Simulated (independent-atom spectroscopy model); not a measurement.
X-ray reflectivity of Co / ZrO₂ / IrO₂ / GaP / SrTiO₃

Simulated: specular X-ray reflectivity by Parratt recursion with Névot-Croce roughness and Henke factors; no beam divergence or background; θ is the grazing angle of incidence, not 2θ. Photon energy 8047.8 eV; layers from the top.

```
 layer  density (g/cm³)  thickness (nm)  roughness of its top (nm)
    Co             7.79            9.92                       0.43
  ZrO₂              5.1            23.9                       0.84
  IrO₂            11.52            32.6                       0.91
   GaP             3.89            9.15                       0.83
SrTiO₃             5.12       substrate                       0.71
```

```
θ (°)  log₁₀ R
 0.06    -0.02
 0.07    -0.02
 0.08    -0.03
 0.09    -0.03
  0.1    -0.04
 0.11    -0.04
 0.12    -0.04
 0.13    -0.05
 0.14    -0.05
 0.15    -0.06
 0.16    -0.06
 0.17    -0.07
 0.18    -0.07
 0.19    -0.08
  0.2    -0.08
 0.21    -0.09
 0.22    -0.09
 0.23    -0.10
 0.24    -0.11
 0.25    -0.12
 0.26    -0.13
 0.27    -0.14
 0.28    -0.15
 0.29    -0.17
  0.3    -0.19
 0.31    -0.22
 0.32    -0.27
 0.33    -0.40
 0.34    -0.37
 0.35    -0.27
 0.36    -0.31
 0.37    -0.40
 0.38    -0.60
 0.39    -1.11
  0.4    -0.86
 0.41    -0.44
 0.42    -0.39
 0.43    -0.46
 0.44    -0.65
 0.45    -0.99
```

The reflectivity stays below one half from 0.36° on. Away from its ends the grid shows 2 minima deeper than 0.02 in log₁₀ R, and log₁₀ R is -1.0 at 0.45°.
